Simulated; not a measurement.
Cs₂MnCl₄:
```yaml
crystal:
  lattice:
    - [-2.57196, 2.57196, 8.47571]
    - [2.57196, -2.57196, 8.47571]
    - [2.57196, 2.57196, -8.47571]
  atoms:
    - { symbol: Cs, position: [0.35666, 0.35666, 0.00000] }
    - { symbol: Cs, position: [0.64334, 0.64334, 0.00000] }
    - { symbol: Mn, position: [0.00000, 0.00000, 0.00000] }
    - { symbol: Cl, position: [0.14854, 0.14854, 0.00000] }
    - { symbol: Cl, position: [0.85146, 0.85146, 0.00000] }
    - { symbol: Cl, position: [0.50000, 0.00000, 0.50000] }
    - { symbol: Cl, position: [0.00000, 0.50000, 0.50000] }
```

Relaxed with r²SCAN. The run started spin-polarised and ended ferromagnetic. Special points in fractions of this cell's reciprocal vectors: Γ (0.000, 0.000, 0.000); X (0.000, 0.000, 0.500); P (0.250, 0.250, 0.250); N (0.000, 0.500, 0.000); M (0.500, 0.500, -0.500); S (0.273, 0.727, -0.273); S0 (-0.273, 0.273, 0.273); R (-0.046, 0.046, 0.500); G (0.500, 0.500, -0.046).

List the band energies nearest the valence-band maximum at these points for r²SCAN in a plane-wave PAW code.

In eV from the valence-band maximum; about four levels below and three above (degenerate sets whole), none deeper than 8.9 eV; points with the same levels are listed once.

```tsv
k	below	above
Γ ↑	-2.11 -2.11 -1.87 -1.87 -1.55	3.36 4.62 5.06
X ↑	-1.84 -1.83 -0.37 0.00	4.69 5.33 5.77
P ↑	-1.83 -1.83 -0.38 0.00	4.92 4.92 5.79
N ↑	-1.98 -1.94 -1.90 -0.30	5.25 5.35 6.00
M ↑	-2.09 -2.09 -1.85 -1.85 -1.51	3.85 4.54 4.67
S ↑	-1.97 -1.95 -1.91 -0.31	5.08 5.45 5.90
R ↑	-1.84 -1.84 -0.38 -0.05	4.73 5.28 5.86
Γ ↓	-2.40 -2.40 -2.10 -2.04 -2.04	2.58 2.92 2.92
X ↓	-2.32 -1.98 -1.89 -1.88	3.37 3.42 3.50
P ↓	-2.33 -2.33 -1.93 -1.93 -1.89	3.39 3.39 3.50
N ↓	-2.54 -2.27 -2.24 -1.90	3.00 3.19 3.21
M ↓	-2.41 -2.41 -2.37 -2.03 -2.03	2.58 2.99 2.99
S ↓	-2.53 -2.27 -2.27 -1.90	3.00 3.19 3.19
R ↓	-2.33 -1.99 -1.92 -1.88	3.36 3.41 3.48
```

Space group I4/mmm. The first step of the workflow began from a Materials Project structure, measured or hypothetical; the Crystallography Open Database copy checked does not list it. Its standing as an ambient phase is unchecked. Symmetry was held in the r²SCAN relaxation; whether a distortion lowers the energy is not shown. The final state is ferromagnetic, the only order run, not a proven ground state. The cell computed holds one magnetic atom, so no antiferromagnetic order was within reach. Other orbital occupations within this spin state were not tried. No Hubbard U is applied. Scalar-relativistic: spin–orbit coupling is off unless named, which matters more the heavier the elements.

Potentials: the later of the program's two PAW sets.
